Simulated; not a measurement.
Q: Each is relaxed and computed with PBE in a plane-wave PAW code. Which is the only metal?
A) SiGe, R-3m (Si on 6c, Ge on 6c)
B) SnC, wurtzite
C) Sn3O4, Pbam (Sn on 4h, Sn on 2c, O on 4g, O on 4h)
D) SnGe, P-6m2 (Sn on 1a, Ge on 1f)

A: D, SnGe, P-6m2 (Sn on 1a, Ge on 1f). SnGe: metal; SiGe: gap 0.38 eV (indirect); Sn3O4: gap 1.04 eV (indirect); SnC: gap 0.80 eV (direct). Constructed cells (a structure type filled with these elements, in neither database checked): SnGe, P-6m2 (Sn on 1a, Ge on 1f). Typed or built starts, not in the databases checked: SiGe, R-3m (Si on 6c, Ge on 6c); Sn3O4, Pbam (Sn on 4h, Sn on 2c, O on 4g, O on 4h); SnC, wurtzite. All cells were relaxed under the symmetry of their starts (and spin orders); stability against distortions was not tested throughout. Scalar-relativistic: spin–orbit coupling is off unless named, which matters more the heavier the elements.

Potentials: the earlier of the program's two PAW sets.
